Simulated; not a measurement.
A generated cell, not matched to a known phase here, of Si₃Ru: Pm-3n (No. 223), cP8, A15 (Cr3Si type); a = b = c = 4.7298 Å, α = β = γ = 90.00°; Si 6c (0.000, 0.500, 0.250); Ru 2a (0.000, 0.000, 0.000). Calculation: PBEsol (plane waves to 420 eV, PAW, scalar-relativistic). Element references, the lowest calculated here: Ru (P6₃/mmc), Si (Fd-3m).

Predict the formation energy of this Pm-3n form of Si3Ru from the elements from PBEsol.

-0.02 eV/atom.

A lower structure of this composition may exist.

Static energies, no anion corrections, no zero-point energy. Values are rounded to 0.01 eV/atom. Not shown to be the ambient phase of their composition (a lower form may be missing, and a cell relaxed within its start's symmetry can be a saddle point): Si3Ru (Pm-3n). The compounds carry no spin polarisation.
